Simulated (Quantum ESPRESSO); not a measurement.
```cif
data_Ca3NP
_chemical_formula_sum 'N1 P1 Ca3'
_space_group_name_H-M_alt 'Pm-3m'
_space_group_IT_number 221
_space_group_name_Hall '-P 4 2 3'
_cell_length_a 4.71166
_cell_length_b 4.71166
_cell_length_c 4.71166
_cell_angle_alpha 90.000
_cell_angle_beta 90.000
_cell_angle_gamma 90.000
loop_
_atom_site_label
_atom_site_type_symbol
_atom_site_symmetry_multiplicity
_atom_site_Wyckoff_symbol
_atom_site_fract_x
_atom_site_fract_y
_atom_site_fract_z
_atom_site_occupancy
N1 N 1 b 0.50000 0.50000 0.50000 1
P1 P 1 a 0.00000 0.00000 0.00000 1
Ca1 Ca 3 c 0.00000 0.50000 0.50000 1
```

The geometry is that of Materials Project entry mp-11824, symmetrised and not relaxed again.

Task: What does norm-conserving PBEsol (Quantum ESPRESSO, 84 Ry, without SOC) give for the electronic structure near the Fermi level?

Result: The PBEsol gap is direct, 0.76 eV at Γ. The cell is held in this high symmetry; tilts and polar distortions were not searched.
